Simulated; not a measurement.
Question: Volume from LDA minus that from r²SCAN (% of the latter), each on its own relaxed cell (plane waves, PAW; no spin–orbit coupling, no Hubbard U), over 17 phases of the class «transition-metal oxides»: what sign and size do you expect?

Answer: Mean -4.3 %, median -3.9 %, mean absolute 4.3 %; eight in ten lie between -5.2 and -3.3 %, and 0 % are above zero.

Some cases that may be named, with their rank among the 17 from the lowest: VBiO4, C2 (V on 2a, Bi on 2b, O on 4c, O on 4c) -10.1 % (rank 1); BaTiO3, R3m (Ba on 3a, Ti on 3a, O on 9b) -5.8 % (rank 2); BaHfO3, cubic perovskite -4.0 % (rank 8); VBiO4, I4_1/a (V on 4b, Bi on 4a, O on 16f) -3.9 % (rank 10); TiO2, rutile -3.3 % (rank 16); HfO2, rutile -3.1 % (rank 17).

The phases are those computed here (of each formula those with measured values and the lowest at some level), not a balanced benchmark, and neither functional is the truth. Pairs that end in unlike spin orders or unlike minima (c/a over 6 % apart, 30 % for weakly bound crystals), magnets with 4f shells, solids of gases and phases set aside for tests are left out.

Not the usual ambient phase: VBiO4, C2 (V on 2a, Bi on 2b, O on 4c, O on 4c); BaTiO3, R3m (Ba on 3a, Ti on 3a, O on 9b); HfO2, rutile; VBiO4, I4_1/a (the high-temperature scheelite form; the ambient one is monoclinic). Began spin-polarised and lost the moments: VBiO4, I4_1/a (Bi on 4a, V on 4b, O on 16f) with r²SCAN. All cells were relaxed under the symmetry of their starts (and spin orders); stability against distortions was not tested throughout. Named crystals with no word on spin ran without spin polarisation. Scalar-relativistic: spin–orbit coupling is off unless named, which matters more the heavier the elements.

Potentials: the later of the program's two PAW sets.

The program is a plane-wave DFT code.
